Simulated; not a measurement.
PbO$_{2}$:
```cif
data_O4Pb2
_chemical_formula_sum 'Pb2 O4'
_space_group_name_H-M_alt 'P42/mnm'
_space_group_IT_number 136
_space_group_name_Hall '-P 4n 2n'
_cell_length_a 4.99852
_cell_length_b 4.99852
_cell_length_c 3.41046
_cell_angle_alpha 90.000
_cell_angle_beta 90.000
_cell_angle_gamma 90.000
loop_
_atom_site_label
_atom_site_type_symbol
_atom_site_symmetry_multiplicity
_atom_site_Wyckoff_symbol
_atom_site_fract_x
_atom_site_fract_y
_atom_site_fract_z
_atom_site_occupancy
Pb1 Pb 2 a 0.00000 0.00000 0.00000 1
O1 O 4 f 0.30765 0.30765 0.00000 1
```

PBEsol in a plane-wave PAW code gives no gap without spin–orbit coupling.

Task: What happens when spin–orbit coupling is switched on?

Result: A gap of about 0.03 eV opens (the smaller of those on the k-mesh and on the standard path; no search for the edges was made).

Space group P4_2/mnm (rutile). Symmetry was held in the PBEsol relaxation; of distortions, only those at the zone centre were tested. A small band overlap can be real or an error of a semilocal functional.

Potentials: the later of the program's two PAW sets.
